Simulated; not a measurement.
Problem. Each is relaxed and computed with plane-wave PAW LDA. Which is the only one with a gap?
A. PIr2, fluorite or antifluorite type
B. TaP, I4_1md (Ta on 4a, P on 4a)
C. SnPS3, R-3 (Sn on 6c, P on 6c, S on 18f)
D. P2W, Cmc2_1 (P on 4a, P on 4a, W on 4a)

Solution. C, SnPS3, R-3 (Sn on 6c, P on 6c, S on 18f). SnPS3: gap 1.25 eV (indirect); PIr2: metal; P2W: metal; TaP: metal. Standing as an ambient phase not checked: SnPS3, R-3 (Sn on 6c, P on 6c, S on 18f); PIr2, fluorite or antifluorite type; P2W, Cmc2_1 (P on 4a, P on 4a, W on 4a); TaP, I4_1md (Ta on 4a, P on 4a). Weakly bound layers, chains or molecules computed without a dispersion correction, so cells and soft constants are ill determined: SnPS3, R-3 (Sn on 6c, P on 6c, S on 18f). All cells were relaxed under the symmetry of their starts (and spin orders); stability against distortions was not tested throughout. Rows with no word on spin ran without spin polarisation. Spin–orbit coupling is left out wherever it is not named.

Potentials: the later of the program's two PAW sets.
